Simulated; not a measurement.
A run. Input:

Input:
```yaml
crystal:
  lattice:
    - [0.0, 2.8704611464, 2.8704611464]
    - [2.8704611464, 0.0, 2.8704611464]
    - [2.8704611464, 2.8704611464, 0.0]
  atoms:
    - { symbol: P, position: [0.0, 0.0, 0.0], spin: -0.15 }
    - { symbol: Pr, position: [0.5, 0.5, 0.5], spin: 2.06 }
kpoints:
  mp_grid: { grid: [12, 12, 12] }
basis: { xc_grid: 2, fft_grid_basis: typed }
hamiltonian:
  xc: pbesol
  pseudopotentials: { kind: paw }
magnetization: { spin_polarized: true }
scf:
  occupations: { method: gaussian, width: 0.05 }
checkpoint: { read: metal.run }
output: { write_density: true, elf: true, volumetric_format: npy }
```

Output (shortened):

```
Pseudopotential: P, paw, valence charge 5
Pseudopotential: Pr, paw, valence charge 13
Functional definition: PBEsol
Crystal: 2 atoms, lattice volume = 47.303 Å³
Basis set: ecut = 420 eV, 941 PW (Γ), exchange–correlation on 60×60×60 points (8 copies of the dense FFT grid, shifted against one another)
Bands: 18, of which v1, the nominal top of the filled ones, is band 9 counted from 1 (8 counted from 0)
Symmetry: 48 space group operations
Space group: Fm-3m (ITA 225), of the structure as read, at distance tolerance 3.6e-5 Å
k-points: 72 of 1728
Stability of the state it starts from, as read at its close in the collinear treatment …
Starting moments: Σ|m| = 2.21 μB on 2 of 2 sites; this step starts from the density that it was given
iter 1 solved again at ethr=5.01e-8 eV; its pass at ethr=3.10e-3 eV (dr2=9.01e-6 eV) is discarded
SCF iter   1: F=—  HF=-7584.430945 eV  |F-HF|=—  |Δ(HF+E_count)|=         —  Δρ=4.92e-7 (↑4.92e-7 ↓1.77e-7)  dr2=1.11e-10  dr2_m=1.53e-11  M=1.923 μB ∫|m|=2.093 μB  β_m=0.30  ethr=5.01e-8  ⟨swp⟩=3.6  Hψ=21541  notcnv=0
preconditioner: auto → Kerker (q_TF=auto, 2.323 Å⁻¹)
spin=Collinear: Kerker preconditioning applied to the charge; magnetization (m = ρ↑ − ρ↓) channel mixes plain (no charge-response kernel on spin).
SCF iter   2: F=-7584.430945 eV  HF=-7584.430945 eV  |F-HF|=1.73e-11  |Δ(HF+E_count)|=   5.28e-9  Δρ=1.64e-7 (↑1.64e-7 ↓5.89e-8)  dr2=1.38e-11  dr2_m=1.57e-12  M=1.923 μB ∫|m|=2.093 μB  ethr=1.00e-12  ⟨swp⟩=7.3  Hψ=9651  notcnv=0
SCF 1 converged in 2 iterations: F = -7584.430945 eV  dr2 = 1.38e-11
this state was not tested for a lower state beside it, because too few of the mixer's solves of this state at the end of the SCF gave a reading for the test …
SCF converged after 2 iterations
Magnetization: 1.9227 μB (9.9614 up, 8.0386 down)
Absolute magnetization: 2.0923 μB (∫|ρ↑−ρ↓|, with the PAW one-centre terms)
Spin contamination: 0.0252 ħ² per cell (⟨S²⟩ above its minimum at these occupations)
Per-site moments (μB) at R_I (Å): [(-0.08221858633794586, 1.18406522289), (1.8434515375444893, 1.18406522289)]
Free energy (F): -7584.430945 eV
Harris-Foulkes:  -7584.430945 eV  (|F-HF|=1.73e-11)
Internal energy: -7584.427701 eV  (E = F + TS)
E sigma→0 (E₀):  -7584.429323 eV
Entropy (-TS):   -0.003244 eV (-1.622 meV/atom)
Fermi energy:    11.151859 eV
--- Per-component energies (eV) ---
  E_band       = -3.469161
  E_kinetic    = 419.402699
  E_local      = -628.955994  (includes V_loc(G=0)·N_el)
  E_nonlocal   = 91.841438
  E_hartree    = 215.379137
  E_xc         = -286.348234
  E_vxc        = -309.677059  (∫ρ·V_xc dr)
  E_paw        = -6102.926332  (= ΣΔE_a)
  E_vpaw       = -6.838605  (= ΣTr[D̂ρ^β])
  E_aug_tail   = 0.000002  (compensation charges beyond the density's cutoff)
  E_ewald      = -1293.161999
  E_core_change = 0.341582  (= ΣΔE_core)
  E_smearing   = -0.003244  (= −TS)
  E_closure    = 0.000000  (closes the sum)
  Σ components = -7584.430945   (vs F -7584.430945, Δ=0.00e0)
  [band-id]    e_kinetic+e_local+e_nonlocal+2·e_hartree+e_vxc+e_vpaw+e_augmentation_tail = -3.469245   (vs E_band -3.469161, Δ=-8.32e-5)
--- Band table (eV; the first three rows and the last of 144) ---
  k-point 0 ↑: bands = ["-24.4497", "-6.2039", "-6.2039", "-6.2039", "1.1247", "10.2652", "10.2652", "10.2652", "11.2255", "11.2255", "11.2255", "11.4459", "12.3272", "12.3272", "12.3272", "13.0536", "13.0536", "13.0536"]
  k-point 1 ↑: bands = ["-24.4462", "-6.2611", "-6.2080", "-6.2080", "1.2391", "10.0555", "10.1548", "10.1548", "11.1936", "11.1936", "11.2260", "11.4133", "12.0657", "12.2357", "12.2357", "12.6880", "12.6880", "13.2418"]
  k-point 2 ↑: bands = ["-24.4366", "-6.4113", "-6.2190", "-6.2190", "1.5545", "9.4538", "9.8523", "9.8523", "11.1304", "11.1304", "11.2275", "11.3369", "11.8182", "11.8753", "11.8753", "13.0287", "13.0287", "13.5125"]
  k-point 71 ↓: bands = ["-23.5243", "-5.9566", "-5.9566", "-5.8353", "2.1342", "8.8453", "9.6449", "9.6449", "12.1812", "12.1812", "12.4279", "12.5136", "12.6486", "12.6486", "12.9853", "14.6813", "14.6813", "16.3557"]
```

Cost: roughly 13 core-seconds on shared cores.

The workflow started from an entry of the Crystallography Open Database (COD). Its standing as an ambient phase is unchecked. The PBEsol relaxation kept the symmetry of its start; its stability against distortions is not shown here. Magnetic state: ferromagnetic, the only order run, not a proven ground state. The cell computed holds one magnetic atom, so no antiferromagnetic order was within reach. Caveat: open 4f shells can settle in a state that is not the lowest. No Hubbard U is applied. Scalar-relativistic: spin–orbit coupling is off unless named, which matters more the heavier the elements.

Potentials: the later of the program's two PAW sets.

The program is a plane-wave DFT code.
